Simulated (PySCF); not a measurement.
# H6PSi+ (SMILES [SiH3][PH3+]): values from several kinds of calculation

**Molecular properties.** Highest occupied level: -16.62 eV (M06-2X/def2-TZVPD, PySCF) [1]. Highest occupied level: -16.64 eV (M06-2X/def2-TZVPD, PySCF) [2]. Highest occupied level: -14.12 eV (PBE/def2-TZVPD, PySCF) [1]. Orbital gap: 11.88 eV (M06-2X/def2-TZVPD, PySCF) [2]. Orbital gap: 11.82 eV (M06-2X/def2-TZVPD, PySCF) [1]. Orbital gap: 7.54 eV (PBE/def2-TZVPD, PySCF) [1].

[1] gas phase, geometry B3LYP-D3(BJ)/def2-TZVP. [2] gas phase, geometry PBE0-D3(BJ)/def2-TZVP.

Levels differ between rows, so values are not all on one footing.
